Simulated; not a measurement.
**Is this ZnOF stable against decomposition?**

Level of theory: DFT PBE, scalar-relativistic, plane waves, PAW. Settings: cutoff 420 eV, Γ-centred meshes spaced at most about 0.3 Å⁻¹, and about 0.25 Å⁻¹ or finer for metals (2π included), Gaussian smearing. Spin is collinear in cells that carry moments; the others ran without spin or lost their moments.

Formation energies are uncorrected and refer to the elements' standard structures at the same level (F₂, O₂ as molecules).

Temperature and zero-point effects are left out. Another magnetic order may lie lower.

The competitors are the elements and 3 reference phases of this chemical system (from databases or known types: Zn5O12, ZnF2, ZnO), relaxed at the same level; other known phases may be missing.

The candidate was reached from: Janus sheet of the InO2 type. Only a and b repeat, and vacuum parts the sheet from its images along c.

```
CELL_PARAMETERS angstrom
3.10236 0.00000 0.00000
-1.55118 2.68672 0.00000
0.00000 0.00000 27.93342
ATOMIC_POSITIONS crystal
Zn 0.00000 0.00000 0.30586
O 0.33333 0.66667 0.33830
F 0.66667 0.33333 0.26679
```

Q: Is it stable, and against what?

A: Not stable. Its formation energy is -1.100 eV/atom. The lowest competing mixture at this composition is this:

| phase | space group | source | share of atoms | ΔE_f (eV/atom) |
| --- | --- | --- | --- | --- |
| O₂ gas | - | element | 0.1667 | 0.000 |
| ZnF2 | P4_2/mnm (No. 136) | Materials Project | 0.5000 | -2.293 |
| ZnO | P6_3mc (No. 186) | COD | 0.3333 | -1.424 |

The mixture lies at -1.621 eV/atom, and the candidate lies 0.52 eV/atom above it. The rivals are bulk phases, so the margin includes the cost of making a free sheet. It carries parallel moments up to 0.7 μB.
